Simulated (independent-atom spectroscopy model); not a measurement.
**HoSbIr: electron backscattering and penetration**

Material: HoSbIr, density 12.646 g/cm³ (from a DFT-relaxed cell). Monte Carlo simulation with 6000 electron tracks, free-atom Dirac elastic cross sections and the Joy-Luo stopping power; no straggling, secondaries or channelling.

Input settings:

```yaml
task: "sem"
elements: ["Ho", "Sb", "Ir"]
counts: [1, 1, 1]
density: 12.646   # g/cm^3
beam_energy: [2, 5, 50]   # keV
tilt: 45   # deg
```

Beam tilt 45° from the normal.

```
beam (keV)  backscatter coefficient  mean exit energy / beam energy  depth holding 99 % of tracks (nm)  median deposition depth (nm)  radius holding 90 % of exits (nm)
         2                     0.50                            0.75                                 28                           6.6                                 14
         5                     0.51                            0.77                                 93                            24                                 51
        50                     0.56                            0.81                               3200                           880                               1800
```

Run: 1.7 s of CPU time on 1 thread of Intel(R) Xeon(R) Processor @ 2.60GHz (shared host), peak memory 0.87 GiB.
